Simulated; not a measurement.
TeMo:
```
TeMo
1.0
    3.29510     0.00000     0.00000
    0.00000     3.29510     0.00000
    0.00000     0.00000     3.29510
Mo Te
1 1
Direct
  0.00000   0.00000   0.00000
  0.50000   0.50000   0.50000
```

Relaxed with PBEsol. Special points in fractions of this cell's reciprocal vectors: Γ (0.000, 0.000, 0.000); X (0.000, 0.500, 0.000); M (0.500, 0.500, 0.000); R (0.500, 0.500, 0.500).

Question: List the band energies nearest the Fermi level at these points for PBEsol in a plane-wave PAW code.

Answer: In eV from the Fermi level; about four levels below and three above (degenerate sets whole), none deeper than 8.9 eV; points with the same levels are listed once.

```tsv
k	below	above
Γ	-3.24 -3.24 -0.94 -0.94 -0.94	0.43 0.43 0.43
X	-8.44 -3.13 -3.13 -2.53	0.54 1.75 4.86
M	-5.91 -5.91 -3.10 -0.95 -0.95	1.10 1.27 1.86
R	-6.97 -6.97 -6.97	1.97 1.97 2.09 2.09 2.09
```

Space group Pm-3m (CsCl type). The start of the workflow was typed in or built on a structure type; neither database checked (COD, Materials Project) lists it. Whether it is the stable phase at ambient conditions was not checked. The cell was relaxed with PBEsol under the symmetry of its start; of distortions, only those at the zone centre were tested. The run is not spin-polarised. Its formation energy is positive at this level, so the cell may be metastable or incomplete. Spin–orbit coupling is left out wherever it is not named.

Potentials: the earlier of the program's two PAW sets. The files were generated under PBE; for other functionals the program regenerates the frozen cores, and for LDA and PBEsol the local potential too.
